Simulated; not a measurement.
LaAl₂Si₂:
```cif
data_Al2LaSi2
_chemical_formula_sum 'La1 Al2 Si2'
_space_group_name_H-M_alt 'P-3m1'
_space_group_IT_number 164
_space_group_name_Hall '-P 3 2"'
_cell_length_a 4.24822
_cell_length_b 4.24822
_cell_length_c 6.99356
_cell_angle_alpha 90.000
_cell_angle_beta 90.000
_cell_angle_gamma 120.000
loop_
_atom_site_label
_atom_site_type_symbol
_atom_site_symmetry_multiplicity
_atom_site_Wyckoff_symbol
_atom_site_fract_x
_atom_site_fract_y
_atom_site_fract_z
_atom_site_occupancy
La1 La 1 a 0.00000 0.00000 0.00000 1
Al1 Al 2 d 0.66667 0.33333 0.36296 1
Si1 Si 2 d 0.33333 0.66667 0.27303 1
```

Relaxed at zero pressure with DFT-PBE with PAW potentials.

**Question.** The volume is raised by 3 % and shape and atoms relax at that volume. What pressure results, and how do the axes share the change?

**Answer.** -2.0 GPa; a 1.1 %, b 1.1 %, c 0.7 %; the energy rises by 4 meV/atom.

**Question.** Give the new structure.

**Answer.** 
Space group P-3m1 (No. 164); a = 4.297 Å, b = 4.297 Å, c = 7.041 Å, α = 90.00°, β = 90.00°, γ = 120.00°

```csv
atom,site,symmetry,x,y,z
La,1a,-3m.,0.0000,0.0000,0.0000
Al,2d,3m.,0.6667,0.3333,0.3624
Si,2d,3m.,0.3333,0.6667,0.2744
```

The phase is kept; no other phase was compared at this pressure.

The first step of the workflow began from a Materials Project structure, measured or hypothetical; the Crystallography Open Database copy checked does not list it. Its standing as an ambient phase is unchecked. The PBE relaxation kept the symmetry of its start; of distortions, only those at the zone centre were tested. Spin–orbit coupling is left out wherever it is not named.

Potentials: the later of the program's two PAW sets.
